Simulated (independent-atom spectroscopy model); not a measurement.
# Microprobe k-ratios of Sc₂Co

Material: Sc₂Co, density 4.328 g/cm³ (from a cell in the Crystallography Open Database). Simulated microprobe data: single-scattering Monte Carlo (8000 tracks, Dirac elastic cross sections, Joy-Luo stopping), k-ratios against notional pure-element standards, absorption on the way out, no fluorescence or Coster-Kronig feeding. H to Be give no line.

Beam 25 keV at normal incidence, take-off angle 52.5°.

```
 line  mass share (%)  k-ratio  k / mass fraction  escaping fraction  mean depth (nm)
Sc Kα            60.4    0.597               0.99               0.91              920
Co Kα            39.6    0.368               0.93               0.92              830
```

Run: 1.2 s of CPU time on 1 thread of Intel(R) Xeon(R) Processor @ 2.60GHz (shared host), peak memory 0.87 GiB. The time includes the standards where they had not yet been cached.
